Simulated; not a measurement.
TeMo (rock salt, Fm-3m), DFT-PBEsol with PAW potentials, all energies at zero smearing, with the estimated change up to a 700 eV cutoff added, with one set of potentials and settings (totals compare only within such a set). Cell of 2 atoms (1 Mo, 1 Te): -11797.350 eV.

```
element              reference phase  E (eV/atom)
-------  ---------------------------  -----------
Mo        Im-3m, 1 atoms in the cell   -4897.5018
Te       P3_121, 3 atoms in the cell   -6901.6024
```

Formation energy per atom, worked out: (-11797.350 − 1×(-4897.5018) − 1×(-6901.6024))/2 = 0.877 eV/atom (85 kJ per mol of atoms), at 0 K, without zero-point energy or fitted corrections.

The start of the workflow was typed in or built on a structure type; neither database checked (COD, Materials Project) lists it. Whether it is the stable phase at ambient conditions was not checked. The cell was relaxed with PBEsol under the symmetry of its start. At this level the phase is mechanically unstable. No spin polarisation was allowed. Its formation energy is positive at this level, so the cell may be metastable or incomplete. The references are the lowest solids computed at this level, not always the standard phases. Scalar-relativistic: spin–orbit coupling is off unless named, which matters more the heavier the elements.

Potentials: the earlier of the program's two PAW sets. The files were generated under PBE; for other functionals the program regenerates the frozen cores, and for LDA and PBEsol the local potential too.
